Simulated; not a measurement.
CsGdS$_{2}$ in space group R-3m (No. 166; Cs on 3a, Gd on 3b, S on 6c), r²SCAN in a plane-wave PAW code. The conduction-band minimum lies at F, with 3 equivalent valleys. Second derivatives d²E/dk² of the lowest band at one valley (eV·Å²), along Cartesian directions:

```tsv
direction	d²E/dk²
[100]	12.92
[010]	21.19
[001]	12.87
[110]	9.886
[101]	8.578
[011]	14.54
```

### Question
Find the principal effective masses, the density-of-states mass and the conductivity mass.

### Answer
Off-diagonal terms follow from H_xy = H[110] − (H_xx + H_yy)/2, and m*/mₑ = 7.620 eV·Å² over each eigenvalue: 0.30, 0.47, 1.4. One valley's DOS mass (m₁m₂m₃)^(1/3) = 0.58, conductivity mass 3/(Σ 1/mᵢ) = 0.49 mₑ.

### Question
What effective density of states Nc follows at 300 K for parabolic valleys, if the computed ferromagnetic order is held fixed and only the spin-up band is counted? (A paramagnet at that temperature would not have this full spin splitting.)

### Answer
Nc = 2.509e19 × 3 × (0.58)^(3/2) / 2 (one spin channel) ≈ 1.7e19 cm⁻³.

The workflow started from an entry of the Crystallography Open Database (COD, 293 K), which files this formula under 2 space groups. Whether it is the stable phase at ambient conditions was not checked. Symmetry was held in the r²SCAN relaxation; whether a distortion lowers the energy is not shown. The final state is ferromagnetic, the only order run, not a proven ground state. The cell computed holds one magnetic atom, so no antiferromagnetic order was within reach. The Gd 4f shell is half filled with all spins parallel, which leaves no choice of 4f orbital occupation within this spin state. No Hubbard U is applied. Spin–orbit coupling is left out wherever it is not named.

Potentials: the later of the program's two PAW sets.

Edges and masses are those of Kohn–Sham bands, whose gap is no quasiparticle gap.
